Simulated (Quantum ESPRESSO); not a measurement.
```
LiHO
1.0
    4.55613     0.00000     0.00000
    0.00000     2.52281     2.51349
    0.00000    -2.52281     2.51349
Li H O
2 2 2
Cartesian
  2.27806   0.00000   2.31277
  2.27806   0.00000   4.82626
  0.46955  -1.26140   3.37030
  4.08658   1.26141   3.37030
  1.41313  -1.26140   3.56082
  3.14300   1.26141   3.56082
```
The geometry is a computed Materials Project entry, not a measured one. It is LiHO in Aem2; whether this form has been observed was not checked. Stability against distortions was not tested. Forces on the atoms reach 0.40 eV/Å at this level.

A lattice sum over point charges, one formal value an element (Li +1, H +1, O -2), with no Sternheimer factor, costs far less than a self-consistent run. Taken along the main axis of each site's self-consistent tensor, it gives:

| site | V along that axis, point charges (a.u.) |
|---|---|
| H (atoms 3, 4) | -0.665 |
| O (atoms 5, 6) | 0.311 |

How do the values of the PAW reconstruction of the field gradient on a scalar-relativistic PBE ground state (a modified build of Quantum ESPRESSO, JTH datasets) compare?


| site | Vzz, PAW (a.u.) | PAW over point charges |
|---|---|---|
| H | 0.482 | -0.7 |
| O | 1.378 | 4.4 |
Along that axis the sign differs on H.  Cores are frozen. Against all-electron runs on small test molecules, this scheme's |Vzz| missed by −3 to +1 % on H, −2 to +6 % on O.
